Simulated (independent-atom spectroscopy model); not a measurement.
# Angle-resolved photoemission from 13 nm WO₃ on SrTiO₃

Simulated: angle-resolved photoelectron peak ratio of a uniform film on a substrate, with effective attenuation lengths from TPP-2M inelastic mean free paths (nominal band gaps) corrected for elastic scattering by the single-scattering albedo, Dirac-Hartree-Slater cross sections, magic-angle geometry in the dipole approximation. Angles are from the surface normal. Film WO₃ (6.53 g/cm³) on SrTiO₃ (5.12 g/cm³), photon energy 9251.7 eV, peaks W 3p3/2 (film) and Ti 1s (substrate).

Attenuation lengths: 8.06 nm for the film peak in the film, 5.26 nm for the substrate peak in the film and 5.83 nm in the substrate.

The ratio is R = R∞·[1 − exp(−d/(L_f cos θ))]/exp(−d/(L_s cos θ)), with L_f and L_s the first two lengths and R∞ = 1.255 the ratio of the bulk signals, which holds the third.

| emission angle (°) | film/substrate ratio |
| --- | --- |
| 0 | 11.9 |
| 10 | 12.4 |
| 20 | 14.3 |
| 30 | 18.4 |
| 40 | 27.7 |
| 45 | 37.1 |
| 50 | 53.8 |
| 55 | 87.6 |
